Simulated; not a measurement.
Molecular dynamics on a 1×1×1 supercell (4 atoms) of ZnSnP2 (ordering on zincblende), relaxed with r2SCAN. Forces come from r2SCAN: a Langevin thermostat at fixed volume, 100 K, steps of 3 fs. Spin polarisation is off, nuclei are classical, and the run is far too short for thermal averages. The structure comes from a prototype and may be hypothetical.

```yaml
crystal:
  lattice:
    - [2.0009372105, 1.1552416371, 6.5296275007]
    - [-2.0009372105, 1.1552416371, 6.5296275007]
    - [0.0, -2.3104832742, 6.5296275007]
  atoms:
    - { symbol: Zn, position: [1.0088446565, 0.0088446565, 0.0088446565] }
    - { symbol: Sn, position: [0.4921481415, 0.4921481415, 0.4921481415] }
    - { symbol: P, position: [0.3666584727, 0.3666584727, 0.3666584727] }
    - { symbol: P, position: [0.8823487293, 0.8823487293, 0.8823487293] }
kpoints:
  mp_grid: { grid: [4, 4, 4] }
hamiltonian:
  xc: r2scan
scf:
  occupations: { method: fermi_dirac, width: 0.02 }
md:
  ensemble: nvt_langevin
  temperature: 100
  timestep: 3.0
  n_steps: 30
  initial_velocities: maxwell_boltzmann
  seed: 2934
```

Command: `dft run input.yaml --threads 4 --pin off --max-ram 3686MiB --backend cpu --events-out ev --progress --plain --runs-dir out`. Wall time 2.2 min on 4 threads of Arm Neoverse V1 (shared host); peak host memory 0.63 GiB.

```tsv
step	t (fs)	T (K)	free energy F from step 0 (meV/atom)	kinetic energy (meV/atom)	largest force (eV/Å)
0	0	75	0.0	9.7	0.02
1	3	99	0.2	12.7	0.12
2	6	95	1.0	12.3	0.25
3	9	79	2.2	10.2	0.37
4	12	68	3.6	8.8	0.48
5	15	63	5.1	8.2	0.58
6	18	49	6.5	6.3	0.66
7	21	41	7.6	5.3	0.71
8	24	36	8.6	4.7	0.75
9	27	34	9.5	4.5	0.79
10	30	24	9.9	3.1	0.80
11	33	25	9.6	3.3	0.78
12	36	34	8.6	4.4	0.73
13	39	41	7.2	5.3	0.67
14	42	81	5.6	10.5	0.57
15	45	80	4.0	10.3	0.46
16	48	95	2.6	12.3	0.35
17	51	122	1.6	15.8	0.24
18	54	139	1.2	17.9	0.22
19	57	157	1.5	20.3	0.27
20	60	135	2.5	17.4	0.31
21	63	110	3.9	14.2	0.37
22	66	97	5.5	12.5	0.48
23	69	75	7.1	9.6	0.56
24	72	55	8.4	7.1	0.62
25	75	42	9.2	5.5	0.65
26	78	46	9.4	6.0	0.66
27	81	50	9.2	6.5	0.65
28	84	49	8.8	6.4	0.63
29	87	58	8.0	7.5	0.59
30	90	80	7.2	10.4	0.54
```

The temperature starts at 75 K, is lowest at step 10 (24 K, 30 fs) and ends at 80 K. The atoms start on their lattice sites with kinetic energy alone, so much of it first passes into potential energy. The first value is 3/4 of the setting, since velocities are drawn without the motion of the centre of mass and T is counted over all atoms. By the last step the atoms have moved 0.07 Å in the root mean square, the drift of the whole cell taken out, 0.09 Å at most.

Positions (Å) and forces (eV/Å) at step 30:
```
Zn   2.088   1.202   6.681     0.010  -0.115  -0.077
Sn  -0.042  -0.039   9.586     0.417   0.128   0.304
P    0.090   0.033   7.126    -0.095   0.059   0.186
P    0.007  -0.028  17.276    -0.333  -0.072  -0.413
```
